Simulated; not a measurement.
**GdSF**

Level of theory: DFT, PBE, scalar-relativistic, collinear spin; plane waves to 420 eV with PAW datasets, Γ-centred 8×8×4 mesh, 0.05 eV Gaussian smearing. The datasets are the program's generated set soft_2.

```yaml
crystal:
  lattice:
    - [3.84948, 0.00000, 0.00000]
    - [0.00000, 3.84948, 0.00000]
    - [0.00000, 0.00000, 6.91636]
  atoms:
    - { symbol: Gd, position: [0.50000, 0.00000, 0.23028] }
    - { symbol: Gd, position: [0.00000, 0.50000, 0.76972] }
    - { symbol: S, position: [0.50000, 0.00000, 0.64442] }
    - { symbol: S, position: [0.00000, 0.50000, 0.35558] }
    - { symbol: F, position: [0.00000, 0.00000, 0.00000] }
    - { symbol: F, position: [0.50000, 0.50000, 0.00000] }
```

The chain of runs began from a cell as deposited in COD, expanded in volume.

Magnetic state: ferromagnetic, site spin moments Gd 6.86 μB.

The run above is the reference. 

| keys changed | outcome | ΔE (meV/atom) | P (GPa) | gap on the mesh (eV) | cell moment (μB) | largest force component (eV/Å) | SCF iterations | rough core-seconds | new warnings |
| --- | --- | --- | --- | --- | --- | --- | --- | --- | --- |
| none (reference) | converged | 0.0 | 0.0 | 1.10 | 14.00 | 0.000 | – | – | – |
| basis.ecutwfc: 420 → "500 eV" | converged | -1.8 | 0.0 | 1.10 | 14.00 | 0.001 | 14 | 60 | – |
| scf.eigensolver.kind: "davidson" | converged | 0.0 | 0.0 | 1.10 | 14.00 | 0.000 | 14 | 50 | – |
| scf.n_extra_bands: 32 | converged | 0.0 | 0.0 | 1.10 | 14.00 | 0.000 | 13 | 60 | – |

These changes also left energy (to 0.1 meV/atom), pressure, gap, moment and forces as in the reference: scf.mixing.algorithm: "broyden"; scf.mixing.beta: 0.9 | scf.mixing.preconditioner: "resta" | scf.occupations.width: 0.05 → null; scf.occupations.method: "gaussian" → "tetrahedron".

ΔE is the energy with the smearing extrapolated to zero. It is left out where the change alters the Hamiltonian or the spin treatment. The varied runs start from atomic densities (corrected by the program's trained start where that serves), with the default search for lower states unless a row changes it, while the reference went on from a saved state, so a magnet may end in another state whatever the setting.

(1) What happens with these changes: scf.occupations.method: "gaussian" → "cold"; scf.occupations.width: 0.05 → 0.15; scf.convergence.dr2_threshold: 1e-05?

(2) What happens with these changes: hamiltonian.xc: "pbe" → "rpbe"?

Answers:

(1) outcome converged, ΔE (meV/atom) 0.0, P (GPa) 0.0, gap on the mesh (eV) 1.10, cell moment (μB) 14.00, largest force component (eV/Å) 0.001, SCF iterations 15, rough core-seconds 70, new warnings force scf threshold loose; stress scf threshold loose.

(2) outcome converged, P (GPa) 3.4, gap on the mesh (eV) 1.15, cell moment (μB) 14.00, largest force component (eV/Å) 0.147, SCF iterations 14, rough core-seconds 50.

1 further run (cut off, refused for memory, with changed atoms or starts, or in doubt) is left out.

Of the reference: Semilocal functionals without a U place occupied f levels too high and empty ones too low, so gaps that touch them come out too small. These numbers lack spin–orbit coupling. The run wasn't fully tested for a lower electronic state. Site moments are of spin, integrated over atomic spheres.

Hardware used for the timed runs behind this: 4 threads of Arm Neoverse V2. The hosts were shared with other jobs. The program was a development build.
